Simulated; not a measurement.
According to LDA (plane waves, PAW), WS2 in the trigonal phase (R3m; W on 3a, S on 3a, S on 3a) relaxes to a = 3.130 Å, c = 18.174 Å. W has 6 nearest neighbours from 2.39 Å (trigonal prismatic); S on 3a has 3 nearest neighbours from 2.39 Å (trigonal pyramidal); S on 3a has 3 nearest neighbours from 2.39 Å (trigonal pyramidal). Its formation energy from the elements is -0.95 eV/atom, with no fitted shifts.

It is gapped at this level: 0.86 eV (indirect). The electron mass is 0.41, 0.56, 0.56 mₑ (principal values). The hole mass is 0.59, 0.59, 0.77 mₑ (principal values).

Without the LO–TO term the highest mode at Γ lies at 437 cm^-1.

The first step of the workflow began from a Materials Project structure, measured or hypothetical; the Crystallography Open Database files this formula in space group No. 160, but the cells were not matched. It is not the phase usual at ambient conditions (space group No. 194). The LDA relaxation kept the symmetry of its start; of distortions, only those at the zone centre were tested. The run is not spin-polarised. A crystal of weakly bound layers computed without a dispersion correction: the cell and the soft elastic constants depend strongly on that. The references are the lowest solids computed at this level, not always the standard phases. Scalar-relativistic: spin–orbit coupling is off unless named, which matters more the heavier the elements.

Potentials: the later of the program's two PAW sets.
